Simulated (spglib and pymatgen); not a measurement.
A powder of HgPd is tetragonal.

Simulated powder pattern, Co Kα, λ = 1.79026 Å (kinematic, ideal powder, no thermal factors, no anomalous dispersion; the 18 strongest lines at most, above 1 %, up to 2θ = 90°):

```
2θ (°)  I/Imax (%)
------  ----------
27.44          6.8
34.00          8.3
44.23          100
48.85           38
56.62           12
56.94          4.5
67.72          2.9
71.58           12
77.99           20
78.25          2.1
81.66          1.9
88.13           31
```

### Question
What lattice and cell parameters give these lines?

### Answer
Centring P, a = b = 3.0614 Å, c = 3.7748 Å, α = β = γ = 90.00°. Lines: 27.44° (001), 34.00° (100), 44.23° (101), 48.85° (110), 56.62° (002), 56.94° (111), 67.72° (102), 71.58° (200), 77.99° (112), 78.25° (201), 81.66° (210), 88.13° (211). The structure behind the pattern has space group P4/mmm (No. 123); the lines alone need not fix it.

Coordinates from mp-2685 of the Materials Project (computed, not measured). (spglib and pymatgen; tolerance 0.01 Å.)
